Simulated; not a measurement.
A run. Input:

Input:
```yaml
crystal:
  lattice:
    - [3.4998690481, 0.0, 0.0]
    - [-1.7499345241, 3.0309755056, 0.0]
    - [0.0, 0.0, 13.7406338487]
  atoms:
    - { symbol: Te, position: [0.3333333333, 0.6666666667, 0.3828583621] }
    - { symbol: Te, position: [0.6666666667, 0.3333333333, 0.6171416379] }
    - { symbol: Te, position: [0.6666666667, 0.3333333333, 0.8828583621] }
    - { symbol: Te, position: [0.3333333333, 0.6666666667, 0.1171416379] }
    - { symbol: W, position: [0.3333333333, 0.6666666667, 0.75] }
    - { symbol: W, position: [0.6666666667, 0.3333333333, 0.25] }
kpoints:
  mp_grid: { grid: [5, 5, 2] }
hamiltonian:
  xc: hse06
  pseudopotentials: { kind: paw }
scf:
  n_extra_bands: 6
  occupations: { method: fixed }
output:
  eigenvalues: true
  eigenstates:
    e_range: [-9.0, 9.0]
    kpoints:
      - [0.333333, 0.333333, 0.0]  # VBM
      - [0.195312, 0.192708, 0.0]  # CBM
      - [0.0, 0.0, 0.0]  # GAMMA
      - [0.0, 0.0, 0.5]  # A
      - [0.3333333333, 0.3333333333, 0.0]  # K
      - [0.3333333333, 0.3333333333, 0.5]  # H
      - [0.5, 0.0, 0.0]  # M
      - [0.5, 0.0, 0.5]  # L
```

Output (shortened):

```
Pseudopotential: Te, paw, valence charge 16
Pseudopotential: W, paw, valence charge 14
Functional definition: HSE06
davidson cushion auto → on  (no smearing: the cushion is to keep the highest requested band from converging to the state above it …
Crystal: 6 atoms, lattice volume = 145.761 Å³
Basis set: ecut = 420 eV, 2835 PW (Γ)
Bands: 52, of which v1, the nominal top of the filled ones, is band 46 counted from 1 (45 counted from 0)
Symmetry: 24 space group operations
Space group: P63/mmc (ITA 194), of the structure as read, at distance tolerance 5.3e-5 Å
k-points: 10 of 50
SCF iter   1: F=—  HF=-48689.718233 eV  |F-HF|=—  |Δ(HF+E_count)|=         —  Δρ=6.23e-3  dr2=9.41e-2  ethr=1.77e-3  ⟨swp⟩=6.0  Hψ=2154  notcnv=0
preconditioner: auto → none
SCF iter   2: F=—  HF=-48689.786747 eV  |F-HF|=—  |Δ(HF+E_count)|=   6.85e-2  Δρ=9.40e-3  dr2=5.78e-1  ethr=1.02e-4  ⟨swp⟩=4.1  Hψ=1470  notcnv=0
iter 3 solved again at ethr=8.52e-6 eV; its pass at ethr=1.02e-4 eV (dr2=7.83e-3 eV) is discarded
SCF iter   3: F=—  HF=-48689.715749 eV  |F-HF|=—  |Δ(HF+E_count)|=   7.10e-2  Δρ=2.01e-3  dr2=8.08e-3  ethr=8.52e-6  ⟨swp⟩=2.2  Hψ=2487  notcnv=0
SCF iter   4: F=—  HF=-48689.716870 eV  |F-HF|=—  |Δ(HF+E_count)|=   1.12e-3  Δρ=7.82e-4  dr2=2.96e-4  ethr=8.52e-6  ⟨swp⟩=3.0  Hψ=1201  notcnv=0
SCF iter   5: F=-48689.717347 eV  HF=-48689.717342 eV  |F-HF|=5.22e-6  |Δ(HF+E_count)|=   4.72e-4  Δρ=1.18e-4  dr2=1.06e-5  ethr=3.21e-7  ⟨swp⟩=3.9  Hψ=1478  notcnv=0
SCF 1 stopped early in 5 iterations: F = -48689.717347 eV  dr2 = 1.06e-5
Crystal: 6 atoms, lattice volume = 145.761 Å³
Exchange kernel: α = 0.2500, screened, ω = 0.2079 Å⁻¹, Wigner–Seitz truncation, v(0) = 1041.4842 eV·Å³, q-mesh 5×5×2, nearest image of the exchange supercell L …
Frozen-core exchange: fock
SCF iter   1: F=—  HF=-48709.453667 eV  |F-HF|=—  |Δ(HF+E_count)|=         —  Δρ=6.07e-3  dr2=1.07e-1  ethr=1.15e-7  ⟨swp⟩=7.8  Hψ=3101  notcnv=0
preconditioner: auto → none
SCF iter   2: F=—  HF=-48709.431341 eV  |F-HF|=—  |Δ(HF+E_count)|=   2.23e-2  Δρ=1.77e-3  dr2=6.91e-3  ethr=1.15e-7  ⟨swp⟩=5.2  Hψ=2303  notcnv=0
SCF iter   3: F=—  HF=-48709.445563 eV  |F-HF|=—  |Δ(HF+E_count)|=   1.42e-2  Δρ=1.18e-3  dr2=1.70e-3  ethr=1.15e-7  ⟨swp⟩=5.0  Hψ=2190  notcnv=0
SCF iter   4: F=—  HF=-48709.445119 eV  |F-HF|=—  |Δ(HF+E_count)|=   4.44e-4  Δρ=3.19e-4  dr2=1.87e-4  ethr=1.15e-7  ⟨swp⟩=4.0  Hψ=1756  notcnv=0
SCF iter   5: F=—  HF=-48709.445641 eV  |F-HF|=—  |Δ(HF+E_count)|=   5.22e-4  Δρ=1.58e-4  dr2=1.55e-4  ethr=1.15e-7  ⟨swp⟩=3.9  Hψ=1420  notcnv=0
SCF iter   6: F=-48709.445612 eV  HF=-48709.445617 eV  |F-HF|=5.03e-6  |Δ(HF+E_count)|=   2.40e-5  Δρ=3.50e-5  dr2=9.86e-6  ethr=1.15e-7  ⟨swp⟩=3.0  Hψ=1208  notcnv=0
SCF 2 stopped early in 6 iterations: F = -48709.445612 eV  dr2 = 9.86e-6
hybrid outer 1: dexx = +1.849e-2 eV, tail = 2.31e-4 eV
Crystal: 6 atoms, lattice volume = 145.761 Å³
Exchange kernel: α = 0.2500, screened, ω = 0.2079 Å⁻¹, Wigner–Seitz truncation, v(0) = 1041.4842 eV·Å³, q-mesh 5×5×2, nearest image of the exchange supercell L …
Frozen-core exchange: fock
SCF iter   1: F=—  HF=-48709.445767 eV  |F-HF|=—  |Δ(HF+E_count)|=         —  Δρ=7.38e-5  dr2=1.79e-5  ethr=1.25e-6  ⟨swp⟩=2.1  Hψ=1152  notcnv=0
preconditioner: auto → none
SCF iter   2: F=—  HF=-48709.445765 eV  |F-HF|=—  |Δ(HF+E_count)|=   2.42e-6  Δρ=2.96e-5  dr2=3.43e-6  ethr=1.72e-8  ⟨swp⟩=3.2  Hψ=1387  notcnv=0
SCF iter   3: F=—  HF=-48709.445767 eV  |F-HF|=—  |Δ(HF+E_count)|=   2.62e-6  Δρ=1.90e-5  dr2=1.58e-6  ethr=3.12e-9  ⟨swp⟩=3.5  Hψ=1250  notcnv=0  defer=2
iter 4 solved again at ethr=5.01e-11 eV; its pass at ethr=1.58e-9 eV (dr2=4.61e-8 eV) is discarded
SCF iter   4: F=-48709.445767 eV  HF=-48709.445767 eV  |F-HF|=3.44e-8  |Δ(HF+E_count)|=   2.48e-7  Δρ=4.04e-6  dr2=6.61e-8  ethr=5.01e-11  ⟨swp⟩=3.1  Hψ=2570  notcnv=0
SCF 3 converged in 4 iterations: F = -48709.445767 eV  dr2 = 6.61e-8
hybrid outer 2: dexx = +3.936e-6 eV, tail = 1.70e-7 eV, Δε = 2.50e-3 eV (about 1.28e-4 eV left of the loop's levels)
NSCF: frozen V_eff on 8 k-points
hybrid SCF converged: 2 outer / 10 inner (+5 warm-up), last move |dexx| = 3.94e-6 eV, tail = 1.70e-7 eV
Stability not checked (fock_operator)
Free energy (F): -48709.445767 eV
Frozen-core exchange: fock
Harris-Foulkes:  -48709.445767 eV  (|F-HF|=3.44e-8)
Internal energy: -48709.445767 eV  (E = F + TS)
E sigma→0 (E₀):  -48709.445767 eV
Fermi energy:    13.205400 eV
--- Per-component energies (eV) ---
  E_band       = -1351.278086
  E_kinetic    = 1623.989158
  E_local      = -6523.543728  (includes V_loc(G=0)·N_el)
  E_nonlocal   = -1240.536739
  E_hartree    = 3825.259821
  E_xc         = -826.774933
  E_vxc        = -716.333576  (∫ρ·V_xc dr)
  E_exx        = -262.313246  (= α·E_x^exact, valence–valence)
  E_paw        = -35738.952032  (= ΣΔE_a)
  E_vpaw       = -1620.755242  (= ΣTr[D̂ρ^β])
  E_aug_tail   = -0.000775  (compensation charges beyond the density's cutoff)
  E_ewald      = -9560.004781
  E_core_change = -6.568514  (= ΣΔE_core)
  E_smearing   =  0.000000  (= −TS)
  E_closure    =  0.000000  (closes the sum)
  Σ components = -48709.445767   (vs F -48709.445767, Δ=0.00e0)
  [band-id]    e_kinetic+e_local+e_nonlocal+2·e_hartree+e_vxc+2·e_exx+e_vpaw+e_augmentation_tail = -1351.287750   (vs E_band -1351.278086, Δ=-9.66e-3)
--- Band table (eV; the first three rows and the last of 10) ---
  k-point 0: bands = ["-64.7010", "-64.7010", "-27.5878", "-27.5878", "-27.5150", "-27.5150", "-27.5150", "-27.5150", "-26.1371", "-26.1371", "-26.1366", "-26.1366", "-26.1229", "-26.1229", "-26.1226", "-26.1226", "-26.0734", "-26.0734", "-26.0704", …
  k-point 1: bands = ["-64.7010", "-64.7010", "-27.5878", "-27.5878", "-27.5150", "-27.5150", "-27.5150", "-27.5150", "-26.1368", "-26.1368", "-26.1368", "-26.1368", "-26.1227", "-26.1227", "-26.1227", "-26.1227", "-26.0720", "-26.0720", "-26.0720", …
  k-point 2: bands = ["-64.6989", "-64.6989", "-27.5963", "-27.5961", "-27.5666", "-27.5666", "-27.5309", "-27.5309", "-26.1292", "-26.1289", "-26.1284", "-26.1280", "-26.1276", "-26.1273", "-26.1176", "-26.1173", "-26.0745", "-26.0712", "-26.0679", …
  k-point 9: bands = ["-64.6943", "-64.6943", "-27.6513", "-27.6513", "-27.6128", "-27.6128", "-27.5885", "-27.5885", "-26.1305", "-26.1305", "-26.1218", "-26.1218", "-26.1129", "-26.1129", "-26.1086", "-26.1086", "-26.0787", "-26.0787", "-26.0782", …
```

Cost: around 5 core-minutes (rough) on shared cores.

The points marked VBM and CBM come from a semilocal run.

Space group P6_3/mmc. The first step of the workflow began from a Materials Project structure, measured or hypothetical; the Crystallography Open Database copy checked does not list it. COD files the formula under space group No. 31, so this cell is another polymorph or a model. Whether it is the stable phase at ambient conditions was not checked. The cell was relaxed with PBE+D3(BJ) under the symmetry of its start; of distortions, only those at the zone centre were tested. The run is not spin-polarised. Scalar-relativistic: spin–orbit coupling is off unless named, which matters more the heavier the elements.

Potentials: the later of the program's two PAW sets.

The program is a plane-wave DFT code.
